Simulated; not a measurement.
Mn3Sn in space group P-3m1 (No. 164; Mn on 6i, Sn on 2d) at seven volumes, DFT-PBEsol with PAW potentials, shape and atoms relaxed at each. One row is withheld.

```csv
V (Å³/atom),P (GPa)
12.165,19.33
12.566,11.68
12.967,5.30
13.368,0.01
13.769,-4.35
14.170,-7.91
14.571,?
```

**Question.** Fit the shown pressures and predict the withheld one.

**Answer.** P = (3/2)B₀(x^(7/2) − x^(5/2))[1 + (3/4)(B′ − 4)(x − 1)] with x = (V₀/V)^(2/3). Least squares on the six rows gives V₀ = 13.370 Å³/atom, B₀ = 159 GPa, B′ = 5.31. At V = 14.571, x = 0.9443 and P = -10.89 GPa. The run itself gave -10.78 GPa.

The workflow started from the hexagonal Mn3Sn cell (space group No. 194) of the Crystallography Open Database (COD). The antiferromagnetic order doubles this cell along c and lowers its space group to No. 164, so this is not another polymorph. Symmetry was held in the PBEsol relaxation, as lowered by the spin order; whether a distortion lowers the energy is not shown. Magnetic state: antiferromagnetic, chosen from 5 collinear starts compared on coarse meshes (ties went to the first, and starts can fall back to one state), not the ground state: real Mn3Sn has a noncollinear, triangular antiferromagnetic order, which was not tried. The volume moved by -15 % from the start of the relaxation. PBEsol with this collinear order thus gives a far smaller volume than the filed cell, so the fitted V₀, B₀ and B′ describe this model state and not measured Mn3Sn. Scalar-relativistic: spin–orbit coupling is off unless named, which matters more the heavier the elements.

Potentials: the earlier of the program's two PAW sets. The files were generated under PBE; for other functionals the program regenerates the frozen cores, and for LDA and PBEsol the local potential too.
